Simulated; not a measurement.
A run. Input:

Input:
```yaml
crystal:
  lattice:
    - [0.0, 2.7632112712, 2.7632112712]
    - [2.7632112712, 0.0, 2.7632112712]
    - [2.7632112712, 2.7632112712, 0.0]
  atoms:
    - { symbol: Y, position: [0.5, 0.5, 0.5] }
    - { symbol: S, position: [0.0, 0.0, 0.0] }
kpoints:
  mp_grid: { grid: [13, 13, 13] }
hamiltonian:
  xc: r2scan
  pseudopotentials: { paw: { folder: ./paw }, kind: paw }
scf:
  occupations: { method: gaussian, width: 0.05 }
relax:
  f_tol: 0.01
  max_steps: 60
  cell: { stress_tol: 0.008 }
output: { eigenvalues: true }
```

Output (shortened):

```
Pseudopotential: Y, paw, valence charge 11
Pseudopotential: S, paw, valence charge 6
Functional definition: r2SCAN
Crystal: 2 atoms, lattice volume = 42.196 Å³
Basis set: ecut = 500 eV, 1067 PW (Γ), exchange–correlation on 120×120×120 points (64 copies of the dense FFT grid, shifted against one another)
Bands: 13, of which v1, the nominal top of the filled ones, is band 9 counted from 1 (8 counted from 0)
Symmetry: 48 space group operations
Space group: Fm-3m (ITA 225), of the structure as read, at distance tolerance 3.5e-5 Å
k-points: 84 of 2197
iter 1 solved again at ethr=1.11e-3 eV; its pass at ethr=3.10e-3 eV (dr2=1.88e-1 eV) is discarded
SCF iter   1: F=—  HF=-4769.979707 eV  |F-HF|=—  |Δ(HF+E_count)|=         —  Δρ=2.44e-2  dr2=1.90e-1  dr2_τ=1.99e-2  ethr=1.11e-3  ⟨swp⟩=1.0  Hψ=8820  notcnv=0
preconditioner: auto → none
SCF iter   2: F=—  HF=-4770.095505 eV  |F-HF|=—  |Δ(HF+E_count)|=   1.16e-1  Δρ=1.16e-2  dr2=4.40e-2  dr2_τ=7.00e-3  ethr=1.11e-3  ⟨swp⟩=3.6  Hψ=2280  notcnv=0
SCF iter   3: F=—  HF=-4770.106088 eV  |F-HF|=—  |Δ(HF+E_count)|=   1.06e-2  Δρ=5.80e-3  dr2=7.58e-3  dr2_τ=5.79e-4  ethr=2.59e-4  ⟨swp⟩=2.2  Hψ=2114  notcnv=0
SCF iter   4: F=—  HF=-4770.109999 eV  |F-HF|=—  |Δ(HF+E_count)|=   3.91e-3  Δρ=3.52e-4  dr2=6.24e-5  dr2_τ=4.10e-5  ethr=4.46e-5  ⟨swp⟩=2.5  Hψ=1964  notcnv=0
SCF iter   5: F=—  HF=-4770.110004 eV  |F-HF|=—  |Δ(HF+E_count)|=   4.80e-6  Δρ=7.28e-5  dr2=7.75e-7  dr2_τ=1.82e-7  ethr=3.67e-7  ⟨swp⟩=2.1  Hψ=1620  notcnv=0
SCF iter   6: F=—  HF=-4770.110006 eV  |F-HF|=—  |Δ(HF+E_count)|=   1.60e-6  Δρ=1.22e-5  dr2=1.15e-7  dr2_τ=3.87e-9  ethr=5.88e-10  ⟨swp⟩=7.9  Hψ=6100  notcnv=0
SCF iter   7: F=-4770.110006 eV  HF=-4770.110006 eV  |F-HF|=1.76e-10  |Δ(HF+E_count)|=   5.97e-9  Δρ=1.82e-6  dr2=1.89e-9  dr2_τ=6.54e-11  ethr=5.88e-10  ⟨swp⟩=4.9  Hψ=3378  notcnv=0
SCF 1 converged in 7 iterations: F = -4770.110006 eV  dr2 = 1.89e-9
relax step   1: F+E_penalty+E_count = -4770.11000557 eV  Δ(F+E_penalty+E_count) = +0.000e0 eV  max|allowed force component| = 0.0 eV/Å  Δτ_max = 0.0000 Å  P = -0.031 GPa  Ω = 42.196 Å³  (7 SCF iters, dr2 threshold 1.00e-7 eV, accepted)
Crystal: 2 atoms, lattice volume = 42.168 Å³
iter 1 solved again at ethr=7.42e-10 eV; its pass at ethr=3.10e-3 eV (dr2=1.26e-7 eV) is discarded
SCF iter   1: F=—  HF=-4770.110004 eV  |F-HF|=—  |Δ(HF+E_count)|=         —  Δρ=1.63e-5  dr2=1.33e-7  dr2_τ=4.04e-6  ethr=7.42e-10  ⟨swp⟩=3.1  Hψ=8035  notcnv=0
preconditioner: auto → Kerker (q_TF=auto, 2.345 Å⁻¹)
SCF iter   2: F=—  HF=-4770.110012 eV  |F-HF|=—  |Δ(HF+E_count)|=   7.89e-6  Δρ=1.18e-5  dr2=8.24e-8  dr2_τ=4.82e-9  ethr=7.42e-10  ⟨swp⟩=2.2  Hψ=1842  notcnv=0
SCF iter   3: F=—  HF=-4770.110012 eV  |F-HF|=—  |Δ(HF+E_count)|=   4.51e-9  Δρ=6.62e-6  dr2=2.73e-8  dr2_τ=7.46e-10  ethr=4.85e-10  ⟨swp⟩=1.2  Hψ=1247  notcnv=0
SCF iter   4: F=-4770.110012 eV  HF=-4770.110012 eV  |F-HF|=9.03e-10  |Δ(HF+E_count)|=   7.18e-9  Δρ=1.24e-6  dr2=8.26e-10  dr2_τ=6.04e-11  ethr=1.38e-11  ⟨swp⟩=3.2  Hψ=4339  notcnv=0
SCF 2 converged in 4 iterations: F = -4770.110012 eV  dr2 = 8.26e-10
relax step   2: F+E_penalty+E_count = -4770.11001203 eV  Δ(F+E_penalty+E_count) = -6.464e-6 eV  max|allowed force component| = 0.0 eV/Å  Δτ_max = 0.0000 Å  P = +0.037 GPa  Ω = 42.168 Å³  energy of the carried Pulay correction = +6.975e-6 eV  (4 SCF iters, dr2 …
Crystal: 2 atoms, lattice volume = 42.183 Å³
iter 1 solved again at ethr=2.09e-10 eV; its pass at ethr=3.10e-3 eV (dr2=3.56e-8 eV) is discarded
SCF iter   1: F=—  HF=-4770.110008 eV  |F-HF|=—  |Δ(HF+E_count)|=         —  Δρ=8.67e-6  dr2=3.80e-8  dr2_τ=1.19e-6  ethr=2.09e-10  ⟨swp⟩=3.2  Hψ=8079  notcnv=0
preconditioner: auto → Kerker (q_TF=auto, 2.345 Å⁻¹)
SCF iter   2: F=—  HF=-4770.110010 eV  |F-HF|=—  |Δ(HF+E_count)|=   2.31e-6  Δρ=5.64e-6  dr2=1.71e-8  dr2_τ=1.58e-9  ethr=2.09e-10  ⟨swp⟩=2.3  Hψ=1849  notcnv=0
SCF iter   3: F=—  HF=-4770.110010 eV  |F-HF|=—  |Δ(HF+E_count)|=   2.54e-9  Δρ=3.20e-6  dr2=5.88e-9  dr2_τ=2.27e-10  ethr=1.01e-10  ⟨swp⟩=1.5  Hψ=1398  notcnv=0
SCF iter   4: F=—  HF=-4770.110010 eV  |F-HF|=—  |Δ(HF+E_count)|=  4.16e-10  Δρ=6.37e-7  dr2=2.24e-10  dr2_τ=1.23e-11  ethr=3.46e-11  ⟨swp⟩=2.7  Hψ=1789  notcnv=0
SCF iter   5: F=—  HF=-4770.110010 eV  |F-HF|=—  |Δ(HF+E_count)|=  1.89e-10  Δρ=1.36e-7  dr2=6.23e-12  dr2_τ=2.73e-13  ethr=1.32e-12  ⟨swp⟩=2.9  Hψ=1827  notcnv=0
SCF iter   6: F=-4770.110010 eV  HF=-4770.110010 eV  |F-HF|=0.00e0  |Δ(HF+E_count)|=  1.55e-11  Δρ=3.12e-8  dr2=3.92e-13  dr2_τ=8.93e-14  ethr=1.00e-12  ⟨swp⟩=3.9  Hψ=4587  notcnv=0
SCF 3 converged in 6 iterations: F = -4770.110010 eV  dr2 = 3.92e-13
relax step   3: F+E_penalty+E_count = -4770.11000999 eV  Δ(F+E_penalty+E_count) = -4.423e-6 eV  max|allowed force component| = 0.0 eV/Å  Δτ_max = 0.0000 Å  P =  0.000 GPa  Ω = 42.183 Å³  energy of the carried Pulay correction = +3.179e-6 eV  (6 SCF iters, accepted)
Crystal: 2 atoms, lattice volume = 42.183 Å³
iter 1 solved again at ethr=2.05e-7 eV; its pass at ethr=3.10e-3 eV (dr2=3.48e-5 eV) is discarded
SCF iter   1: F=—  HF=-4770.110001 eV  |F-HF|=—  |Δ(HF+E_count)|=         —  Δρ=2.26e-6  dr2=3.85e-10  dr2_τ=8.45e-10  ethr=2.05e-7  ⟨swp⟩=3.7  Hψ=10503  notcnv=0
preconditioner: auto → Kerker (q_TF=auto, 2.345 Å⁻¹)
SCF iter   2: F=—  HF=-4770.110001 eV  |F-HF|=—  |Δ(HF+E_count)|=   2.87e-8  Δρ=8.03e-7  dr2=7.03e-11  dr2_τ=6.33e-11  ethr=2.26e-12  ⟨swp⟩=4.4  Hψ=2766  notcnv=0
SCF iter   3: F=—  HF=-4770.110001 eV  |F-HF|=—  |Δ(HF+E_count)|=  4.09e-11  Δρ=4.97e-7  dr2=2.40e-11  dr2_τ=2.38e-11  ethr=4.14e-13 (applied; sched 1.00e-12)  ⟨swp⟩=1.1  Hψ=1103  notcnv=0
SCF iter   4: F=-4770.110001 eV  HF=-4770.110001 eV  |F-HF|=1.82e-12  |Δ(HF+E_count)|=  2.64e-11  Δρ=1.91e-8  dr2=3.04e-14  dr2_τ=3.40e-14  ethr=1.00e-12  ⟨swp⟩=4.8  Hψ=4996  notcnv=0
SCF 4 converged in 4 iterations: F = -4770.110001 eV  dr2 = 3.04e-14
relax step   4: F+E_penalty+E_count = -4770.11000110 eV  Δ(F+E_penalty+E_count) = +8.889e-6 eV  max|allowed force component| = 0.0 eV/Å  Δτ_max = 0.0000 Å  P =  0.000 GPa  Ω = 42.183 Å³  stress off target by 1.26e-4 GPa  SCF on the basis re-selected at this …
basis re-selected at this cell: Δ(F+E_penalty+E_count) = +8.889e-6 eV, ΔP =  0.000 GPa vs the last step
the relaxation is at rest under the 48 symmetry operations that the run kept from its start: a minimum is not shown …
SCF converged after 4 iterations
Stability not checked: this state was not tested for a lower state beside it, because too few of the mixer's solves of this state at the end of the SCF gave a …
Free energy (F): -4770.110001 eV
Harris-Foulkes:  -4770.110001 eV  (|F-HF|=1.82e-12)
Internal energy: -4770.108689 eV  (E = F + TS)
E sigma→0 (E₀):  -4770.109345 eV
Entropy (-TS):   -0.001312 eV (-0.656 meV/atom)
Fermi energy:    12.526740 eV
--- Per-component energies (eV) ---
  E_band       = -91.249186
  E_kinetic    = 425.846358
  E_local      = -614.316721  (includes V_loc(G=0)·N_el)
  E_nonlocal   = 59.882521
  E_hartree    = 193.518619
  E_xc         = -260.764597
  E_vxc        = -322.827902  (∫ρ·V_xc dr)
  E_paw        = -3448.709312  (= ΣΔE_a)
  E_vpaw       = -43.554490  (= ΣTr[D̂ρ^β])
  E_aug_tail   = 0.000005  (compensation charges beyond the density's cutoff)
  E_vtau       = 16.683806  (kinetic-family band-sum trace: ∫τ·v_τ [+ j·A + Jᵃ·Aᵃ] dr)
  E_ewald      = -1125.301844
  E_core_change = -0.263719  (= ΣΔE_core)
  E_smearing   = -0.001312  (= −TS)
  E_closure    = 0.000000  (closes the sum)
  Σ components = -4770.110001   (vs F -4770.110001, Δ=0.00e0)
  [band-id]    e_kinetic+e_local+e_nonlocal+2·e_hartree+e_vxc+e_vpaw+e_augmentation_tail+e_vtau = -91.249184   (vs E_band -91.249186, Δ=1.96e-6)
--- Forces (eV/Å), atoms counted from 1 ---
  atom   1  Y      0.00000000     0.00000000     0.00000000
  atom   2  S      0.00000000     0.00000000     0.00000000
  max |Σ_I F_I| component: 0.0 eV/Å
--- Stress (GPa, compression-positive) ---
       -0.000126       0.000000       0.000000
        0.000000      -0.000126       0.000000
        0.000000       0.000000      -0.000126
  P = ⅓ Tr σ = -0.0001 GPa (-0.001 kbar)
--- Band table (eV; the first three rows and the last of 84) ---
  k-point 0: bands = ["-32.7203", "-11.9992", "-11.9992", "-11.9992", "-3.5417", "8.5469", "8.5469", "8.5469", "12.2868", "12.2868", "12.2868", "13.1495", "13.1495"]
  k-point 1: bands = ["-32.7187", "-12.0247", "-12.0008", "-12.0008", "-3.4761", "8.2257", "8.3830", "8.3830", "12.3634", "12.4097", "12.4097", "13.4178", "13.4178"]
  k-point 2: bands = ["-32.7144", "-12.0941", "-12.0054", "-12.0054", "-3.2916", "7.4865", "7.9993", "7.9993", "12.5140", "12.7408", "12.7408", "14.1426", "14.1426"]
  k-point 83: bands = ["-32.6846", "-12.2261", "-12.1915", "-12.1334", "-2.6575", "6.4319", "6.7970", "6.8446", "12.9718", "13.6858", "15.4000", "16.0279", "16.2525"]
--- Relaxed structure (3 steps of the walk, 2 accepted, 1 SCFs on fresh bases) ---
  F+E_penalty+E_count = -4770.11000110 eV   max|allowed force component| = 0.0 eV/Å   (the final SCF, on the basis selected at the relaxed cell)
  cell:  # Å, volume = 42.1831 Å³
    - [0.0, 2.762928524818004, 2.762928524818004]
    - [2.762928524818004, 0.0, 2.762928524818004]
    - [2.762928524818004, 2.762928524818004, 0.0]
  atoms:
    - { symbol: Y, position: [0.49999999999999994, 0.49999999999999994, 0.49999999999999994] }
    - { symbol: S, position: [1.0895302146550715e-47, -1.0234980804335519e-47, -1.6177872884272275e-47] }
```

Cost: about 30 core-seconds (a rough figure) on shared cores.

The first step of the workflow began from a Materials Project structure, measured or hypothetical; the Crystallography Open Database files this formula in space group No. 225, but the cells were not matched. Whether it is the stable phase at ambient conditions was not checked. Symmetry was held in the r²SCAN relaxation; whether a distortion lowers the energy is not shown. The run is not spin-polarised. Spin–orbit coupling is left out wherever it is not named.

Potentials: the earlier of the program's two PAW sets. The files were generated under PBE; for other functionals the program regenerates the frozen cores, and for LDA and PBEsol the local potential too.

The program is a plane-wave DFT code.
